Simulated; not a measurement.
Here is the system:

TiGe:
```yaml
crystal:
  lattice:
    - [3.56419, 0.00000, 0.00000]
    - [-1.78210, 3.08668, 0.00000]
    - [0.00000, 0.00000, 12.85405]
  atoms:
    - { symbol: Ti, position: [0.33333, 0.66667, 0.12043] }
    - { symbol: Ti, position: [0.66667, 0.33333, 0.62043] }
    - { symbol: Ti, position: [0.66667, 0.33333, 0.87957] }
    - { symbol: Ti, position: [0.33333, 0.66667, 0.37957] }
    - { symbol: Ge, position: [0.00000, 0.00000, 0.00000] }
    - { symbol: Ge, position: [0.00000, 0.00000, 0.50000] }
    - { symbol: Ge, position: [0.33333, 0.66667, 0.75000] }
    - { symbol: Ge, position: [0.66667, 0.33333, 0.25000] }
```

This is the PBE-relaxed structure.

All from DFT-PBE with PAW potentials, unless another level is named. Give the electronic character.

metallic (no gap).

Give the density of states at the Fermi level.

0.38 states/eV per atom (mean over ±0.08 eV).

Next, the formation energy from the elements (no fitted shifts)?

-0.46 eV/atom.

Space group P6_3/mmc. A made-up cell: these elements were put on the sites of a structure type; neither database checked (COD, Materials Project) lists it. Whether it is the stable phase at ambient conditions was not checked. Symmetry was held in the PBE relaxation; its stability against distortions is not shown here. The run is not spin-polarised. The references are the lowest solids computed at this level, not always the standard phases. Scalar-relativistic: spin–orbit coupling is off unless named, which matters more the heavier the elements.

Potentials: the later of the program's two PAW sets.
